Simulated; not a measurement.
**CuW as a free-standing sheet: computed properties**

CuW:
```xyz
2
Lattice="2.3944 0.0000 0.0000 0.0000 4.5294 0.0000 0.0000 0.0000 26.0000" Properties=species:S:1:pos:R:3 pbc="T T F"
Cu     0.0000     0.0000    13.0000
W      1.1972     2.2647    13.0000
```
The layer is periodic in x and y and isolated along z.

Method: the unnamed program at the r²SCAN+D4 level (PAW). Lattice and atoms are relaxed at this level; other levels are named.

**Structure**

```
Quantity                                                 Result
-------------------------------------  ------------------------
In-plane lattice                       a = 2.394 Å, b = 4.529 Å
Distance between the outermost nuclei                    0.00 Å
```

**Electronic structure**

```
Item                     Value
--------------------  --------
Electronic character  metallic
Work function          5.36 eV
```

Space group Pmmm. The layer was typed in or built on a layer type; whether it exists free-standing was not checked. It is flat by the symmetry kept. The cell was relaxed with r²SCAN+D4 under the symmetry of its start; its stability against distortions is not shown here. No spin polarisation was allowed. The pairwise dispersion correction was not fitted to metals. Scalar-relativistic: spin–orbit coupling is off unless named, which matters more the heavier the elements.

Potentials: the later of the program's two PAW sets.
